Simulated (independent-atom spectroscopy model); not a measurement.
Simulated characterisation of LaIn₅Rh

Density 7.988 g/cm³ (from a DFT-relaxed cell); formula mass 816 g/mol; mass fractions La 17.0 %, In 70.4 %, Rh 12.6 %.

**Photon attenuation.** Computed as the mass-weighted sum of elemental attenuation coefficients from the Elam tables.

```csv
hν (keV),μ/ρ (cm²/g),half-value layer (mm),photo (%),coherent (%),incoherent (%)
5,699.3,0.00124,99.3,0.7,0.0
6.55,423.9,0.00205,99.1,0.9,0.0
8.048,248.4,0.00349,98.7,1.3,0.0
9.74,149.8,0.00579,98.1,1.8,0.0
10,139.7,0.00621,98.1,1.9,0.0
30,33.78,0.0257,97.6,2.1,0.3
59.54,6.750,0.129,94.7,3.6,1.7
80,3.055,0.284,91.5,4.8,3.7
84.9,2.607,0.333,90.6,5.1,4.4
140.5,0.7188,1.21,77.5,7.5,14.9
```

**Photoelectron survey.** Peak areas are calculated for a homogeneous solid (computed cross sections, dipole angular factors, TPP-2M paths, tabulated binding energies of the elements, no chemical shifts). The TPP-2M gap parameter is set to 0, which shortens the paths if the solid is an insulator. Listed are full shells bound by more than 14 eV, with kinetic energy above 150 eV and area above 1 % of the strongest (a doublet is listed only if both partners pass the cuts on binding and kinetic energy, and then whole if its stronger partner passes 1 %); Auger lines and the 2s levels of N, O and F are left out, and shallow levels are bands in real solids.

Conditions: photon energy 1486.7 eV, 54.7° between source and analyser.

| binding energy (eV) | assignment | relative intensity |
| --- | --- | --- |
| 16.9 | In 4d5/2 | 13.2 |
| 17.7 | In 4d3/2 | 9.2 |
| 47.3 | Rh 4p3/2 | 2.2 |
| 50.5 | Rh 4p1/2 | 1.2 |
| 73.5 | In 4p | 23.5 |
| 81.4 | Rh 4s | 1.1 |
| 102.5 | La 4d5/2 | 7.2 |
| 105.3 | La 4d3/2 | 5.0 |
| 122.9 | In 4s | 7.0 |
| 196.0 | La 4p3/2 | 5.2 |
| 205.8 | La 4p1/2 | 2.5 |
| 274.7 | La 4s | 2.0 |
| 307.2 | Rh 3d5/2 | 13.8 |
| 311.9 | Rh 3d3/2 | 9.5 |
| 443.9 | In 3d5/2 | 100.0 |
| 451.4 | In 3d3/2 | 68.7 |
| 496.5 | Rh 3p3/2 | 10.7 |
| 521.3 | Rh 3p1/2 | 5.3 |
| 628.1 | Rh 3s | 3.7 |
| 665.3 | In 3p3/2 | 57.8 |
| 703.2 | In 3p1/2 | 27.5 |
| 827.2 | In 3s | 17.7 |
| 836.0 | La 3d5/2 | 29.6 |
| 853.0 | La 3d3/2 | 20.1 |
| 1128.0 | La 3p3/2 | 8.9 |
| 1209.0 | La 3p1/2 | 3.4 |

**Electron-excited X-ray lines.** Simulated for a thin foil from relativistic binary-encounter-Bethe cross sections with tabulated yields, Coster-Kronig feeding and branching; no absorption or detector response. Only a fixed set of main lines is modelled (Kα, Kβ; from Sc Lℓ, Lη, Lα, Lβ1-4,6,15, Lγ1-3; from Gd Mα and Mβ, which are rough), and Siegbahn partners within 80 eV are merged at their weighted mean. Lines under 0.5 % are left out.

Conditions: 120 keV beam, spectrum up to 20 keV.

```csv
energy (keV),assignment,relative intensity
2.377,Rh Lℓ,0.79
2.696,"Rh Lα1,2",21.1
2.834,Rh Lβ1,7.7
2.905,In Lℓ,3.7
2.906,"Rh Lβ3,4",1.8
3.001,"Rh Lβ2,15",1.4
3.112,In Lη,1.1
3.144,Rh Lγ1,0.52
3.286,"In Lα1,2",100.0
3.487,In Lβ1,39.1
3.559,"In Lβ3,4",10.1
3.608,In Lβ6,0.74
3.714,"In Lβ2,15",11.0
3.922,In Lγ1,4.4
4.121,La Lℓ,0.70
4.160,"In Lγ2,3",1.9
4.649,"La Lα1,2",17.9
5.042,La Lβ1,7.9
5.062,La Lβ4,1.2
5.143,La Lβ3,1.9
5.384,"La Lβ2,15",2.9
5.792,La Lγ1,1.3
6.069,"La Lγ2,3",0.72
```

**Electron mean free paths.** Calculated: TPP-2M for λ, Dirac partial waves of free atoms for elastic scattering, and the effective attenuation length L = λ(1 − 0.738 ω), ω being the single-scattering albedo. The TPP-2M gap parameter is set to 0, which shortens the paths if the solid is an insulator. Both formulas are extrapolated above 2 keV.

TPP-2M valence count per formula unit: 33; free-electron plasmon energy 16.4 eV.

```tsv
energy (eV)	inelastic λ (nm)	elastic (nm)	transport (nm)	albedo	attenuation length (nm)
300	0.909	0.500	1.53	0.373	0.659
827	1.82	0.810	3.56	0.338	1.37
1000	2.10	0.889	4.36	0.325	1.59
1200	2.41	0.974	5.40	0.308	1.86
3000	4.96	1.58	17.4	0.222	4.15
5000	7.53	2.11	35.7	0.174	6.56
8280	11.5	2.88	75.6	0.132	10.4
10000	13.5	3.24	100	0.118	12.3
```
